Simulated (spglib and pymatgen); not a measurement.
**Y(SiPd)2 structure problem**

```
Y(SiPd)2
1.0
   -2.06917     2.06917     4.96166
    2.06917    -2.06917     4.96166
    2.06917     2.06917    -4.96166
Y Si Pd
1 2 2
Direct
  0.00000   0.00000   0.00000
  0.61677   0.61677   0.00000
  0.38323   0.38323   0.00000
  0.75000   0.25000   0.50000
  0.25000   0.75000   0.50000
```

### Question
Give the reciprocal lattice vectors (with 2π) and the volume of the Brillouin zone.

### Answer
rows in 1/Å:
```
0.0000  1.5183  0.6332
1.5183  0.0000  0.6332
1.5183  1.5183  0.0000
```

Zone volume 2.919 Å⁻³.

### Question
Reduce the Γ-centred 16×16×16 Monkhorst–Pack mesh by symmetry and time reversal: how many points are left?

### Answer
349 of 4096.

### Question
Give a standard band path and its points in this reciprocal basis.

### Answer
One answer among several that fit: the path of Hinuma et al. (seekpath, lattice type tI2): Γ–X, X–P, P–N, N–Γ, Γ–M, M–S, S_0–Γ, X–R, G–M.

```json
[
 {"point": "Γ", "k1": "0.0000", "k2": "0.0000", "k3": "0.0000"},
 {"point": "X", "k1": "0.0000", "k2": "0.0000", "k3": "0.5000"},
 {"point": "P", "k1": "0.2500", "k2": "0.2500", "k3": "0.2500"},
 {"point": "N", "k1": "0.0000", "k2": "0.5000", "k3": "0.0000"},
 {"point": "M", "k1": "0.5000", "k2": "0.5000", "k3": "-0.5000"},
 {"point": "S", "k1": "0.2935", "k2": "0.7065", "k3": "-0.2935"},
 {"point": "S_0", "k1": "-0.2935", "k2": "0.2935", "k3": "0.2935"},
 {"point": "R", "k1": "-0.0870", "k2": "0.0870", "k3": "0.5000"},
 {"point": "G", "k1": "0.5000", "k2": "0.5000", "k3": "-0.0870"}
]
```

The structure is the DFT-relaxed one (GGA, GGA+U or r2SCAN) of Materials Project entry mp-4822. By spglib and pymatgen, symprec 0.01 Å.
